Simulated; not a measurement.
AlSiCN:
```
CELL_PARAMETERS angstrom
      1.56741     0.90495     5.10331
     -1.56741     0.90495     5.10331
      0.00000    -1.80989     5.10331
ATOMIC_POSITIONS crystal
  Al 0.99475 0.99475 0.99475
  N  0.12715 0.12715 0.12715
  Si 0.50698 0.50698 0.50698
  C  0.62116 0.62116 0.62116
```

Relaxed with PBE. Special points in fractions of this cell's reciprocal vectors: Γ (0.000, 0.000, 0.000); T (0.500, 0.500, 0.500); H2 (0.812, 0.188, 0.500); H0 (0.500, -0.188, 0.188); L (0.500, 0.000, 0.000); S0 (0.344, -0.344, 0.000); S2 (0.656, 0.000, 0.344); F (0.500, 0.000, 0.500).

Task: List the band energies nearest the valence-band maximum at these points for PBE in a plane-wave PAW code.

Result: In eV from the valence-band maximum; about four levels below and three above (degenerate sets whole), none deeper than 8.9 eV; points with the same levels are listed once.

```
k                         below           above
--  ---------------------------  --------------
Γ   -4.24 -4.24 -2.00 0.00 0.00  0.38 5.51 5.51
T       -4.23 -4.23 -0.12 -0.12  1.36 6.00 6.00
H2      -6.03 -4.09 -3.26 -3.06  2.96 3.55 5.43
L       -5.44 -5.33 -4.21 -1.32  1.52 3.78 6.36
S0      -6.07 -4.06 -3.51 -2.99  2.85 3.99 5.52
F       -5.51 -3.79 -2.42 -1.00  0.07 3.22 5.58
```

Space group R3m. The start of the workflow was typed in or built on a structure type; neither database checked (COD, Materials Project) lists it. Whether it is the stable phase at ambient conditions was not checked. The PBE relaxation kept the symmetry of its start; whether a distortion lowers the energy is not shown.

Potentials: the earlier of the program's two PAW sets.
